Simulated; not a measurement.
Two-dimensional Mo₂ZrC₂O₂, first-principles data

Mo2ZrC2O2:
```xyz
7
Lattice="3.0235 0.0000 0.0000 -1.5117 2.6184 0.0000 0.0000 0.0000 42.0000" Properties=species:S:1:pos:R:3 pbc="T T F"
O      1.5117     0.8728    17.1059
Mo     0.0000     1.7456    18.2842
C      1.5117     0.8728    19.5410
Zr     0.0000     0.0000    21.0000
C      0.0000     1.7456    22.4590
Mo     1.5117     0.8728    23.7158
O      0.0000     1.7456    24.8941
```
The layer is periodic in x and y and isolated along z.

Method: plane-wave PAW PBE. Lattice and atoms are relaxed at this level; other levels are named.

**Structure**

| Item | Result |
|---|---|
| In-plane lattice | a = 3.023 Å |
| Distance between the outermost nuclei | 7.79 Å |

**Electronic structure**

| Item | Result |
|---|---|
| Electronic character | no gap, with almost no states at the Fermi level |
| Work function | 6.58 eV |
| Gap with spin–orbit coupling | about 0.07 eV on the mesh and path |

**Phonons**

| Property | Value |
|---|---|
| Highest zone-centre frequency | 753 cm⁻¹ |
| Dynamical stability at Γ | no clearly imaginary mode |

Space group P-3m1 (ordered double-metal MXene-type). The layer was typed in or built on a layer type; whether it exists free-standing was not checked. The PBE relaxation kept the symmetry of its start. The run is not spin-polarised. No Hubbard U is applied. A small band overlap can be real or an error of a semilocal functional. As this level gives no gap, phonon frequencies hold no LO–TO term and depend on the k-mesh and smearing (Fermi–Dirac, 0.1 eV here). Spin–orbit coupling is left out wherever it is not named.

Potentials: the later of the program's two PAW sets.
